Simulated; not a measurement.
# Formation energy of ThS (wurtzite structure)

Computed with an electronic-structure code (plane waves, PAW, 420 eV cutoff): PBEsol, scalar-relativistic, no spin polarisation, Γ-centred 10×10×4 mesh, 0.05 eV Gaussian smearing. The datasets are the program's generated set soft_2.

The start was a prototype's sites filled with these elements. The Crystallography Open Database lists the compound in space group Fm-3m (rock salt), so this is a trial structure.

Symmetry: P6_3mc, No. 186, hexagonal system. The conventional cell has a = 3.748 Å, b = 3.748 Å, c = 9.002 Å, α = 90.00°, β = 90.00°, γ = 120.00°. Around Th (site symmetry 3m) lie 4 S at 2.70 to 2.81 Å. Around S (site symmetry 3m) lie 4 Th at 2.70 to 2.81 Å. (Neighbours are counted to 15 % beyond the shortest distance.)

The elements were computed in their standard states with the same datasets, cutoff and functional (metals past bismuth relaxed, though not below 94.5 % of their measured volumes, the rest of the way estimated from pressure and bulk modulus). Total energies depend on the potentials used, so only differences within one code and one set of settings carry meaning.

Energy of the relaxed cell (4 atoms, smearing extrapolated to zero): -27886.999 eV. Elements, in eV/atom: Th -13056.138, S -884.892.

**Question.** What is the formation energy?

**Answer.** [-27886.999 − (2 × -13056.138 + 2 × -884.892)] / 4 = -1.23 eV/atom, or -119 kJ per mole of atoms.

The value is for 0 K, without zero-point energy. Uncorrected semilocal values for oxides, chalcogenides and halides often miss by tenths of an eV an atom. A negative value shows stability against the elements alone, not against other compounds or structures.

A formal count (Th⁴⁺, S²⁻) leaves 2 electrons a formula unit beyond the anions' closed shells. They go into the bands above the anion p states, which fits the metal found.

Scalar-relativistic only: spin–orbit splittings of the heavy atoms' levels are missing.

The PBEsol single point behind this (4 atoms in its input) needed 31 s of wall time on 4 threads (processor not recorded). The program was a development build.
